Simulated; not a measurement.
Question: Each is relaxed and computed with DFT-r²SCAN with PAW potentials. Which is the only one with a gap?
(A) CuF2, P2_1/c (Cu on 2b, F on 4e)
(B) MnCuAs, P4/nmm (Mn on 2c, Cu on 2b, As on 2c)
(C) SrCuSi, P6_3/mmc (Sr on 2a, Si on 2c, Cu on 2d)
(D) EuCuAs, P6_3/mmc (Eu on 2a, Cu on 2d, As on 2c)

Answer: A, CuF2, P2_1/c (Cu on 2b, F on 4e). CuF2: gap 1.27 eV (indirect); EuCuAs: metal; MnCuAs: metal; SrCuSi: metal. The 4f shell is in the valence, and the state reached may lie above the lowest one. Spin orders computed, not proven ground states: CuF2, P2_1/c (Cu on 2b, F on 4e) antiferromagnetic; EuCuAs, P6_3/mmc (Eu on 2a, Cu on 2d, As on 2c) ferromagnetic; MnCuAs, P4/nmm (Mn on 2c, Cu on 2b, As on 2c) antiferromagnetic. Standing as an ambient phase not checked: CuF2, P2_1/c (Cu on 2b, F on 4e); EuCuAs, P6_3/mmc (Eu on 2a, Cu on 2d, As on 2c); MnCuAs, P4/nmm (Mn on 2c, Cu on 2b, As on 2c); SrCuSi, P6_3/mmc (Sr on 2a, Si on 2c, Cu on 2d). Perhaps ordered models of mixed-site phases: EuCuAs, P6_3/mmc (Eu on 2a, Cu on 2d, As on 2c); SrCuSi, P6_3/mmc (Sr on 2a, Si on 2c, Cu on 2d). All cells were relaxed under the symmetry of their starts (and spin orders); stability against distortions was not tested throughout. Rows with no word on spin ran without spin polarisation. No Hubbard U is applied. Scalar-relativistic: spin–orbit coupling is off unless named, which matters more the heavier the elements.

Potentials: the later of the program's two PAW sets.
